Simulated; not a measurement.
Cohesion in the molecular crystal C6H10S

These are results of DFT PBE+D3(BJ), scalar-relativistic, plane waves, PAW, not measurements.

Plane waves to 420 eV, a k mesh through Γ of 4×4×4 on the computed 34-atom cell and Gaussian smearing (0.02 eV); no spin polarisation.

The relaxed primitive cell holds 2 C6H10S (symmetry kept; residual pressure 0.00 GPa). Each molecule is also computed alone in a box with 9 Å or more between images, first as cut from the crystal, then relaxed.

```cif
data_structure
_symmetry_space_group_name_H-M 'C2/c'
_symmetry_Int_Tables_number 15
_cell_length_a 11.0745
_cell_length_b 10.2101
_cell_length_c 6.0336
_cell_angle_alpha 90.000
_cell_angle_beta 103.264
_cell_angle_gamma 90.000
_cell_volume 664.03
loop_
_atom_site_label
_atom_site_type_symbol
_atom_site_symmetry_multiplicity
_atom_site_Wyckoff_symbol
_atom_site_fract_x
_atom_site_fract_y
_atom_site_fract_z
_atom_site_occupancy
H1 H 8 f 0.99015 0.21532 0.99114 1
H2 H 8 f 0.08830 0.34624 0.94303 1
H3 H 8 f 0.25392 0.27457 0.28306 1
H4 H 8 f 0.60004 0.52063 0.18363 1
H5 H 8 f 0.76120 0.53922 0.35805 1
C1 C 8 f 0.06388 0.28318 0.07373 1
C2 C 8 f 0.17403 0.21304 0.20966 1
C3 C 8 f 0.67863 0.58455 0.25294 1
S1 S 4 e 0.00000 0.39818 0.25000 1
```

The lattice energy is -0.703 eV (-67.8 kJ/mol) a molecule against the relaxed free molecules, without zero-point or thermal terms. Free molecules keep the site symmetry that they have in the crystal, and one conformer stands for all of a formula. The molecules are strained by 0.002 eV each in the crystal, which takes 166.0 Å³ a molecule. The gap on the mesh is 3.46 eV in the crystal and 4.08 eV between the free molecule's highest filled and lowest empty level.

Cost: 3 runs of about 12 core-minutes in all, on Arm Neoverse V1 (shared hosts).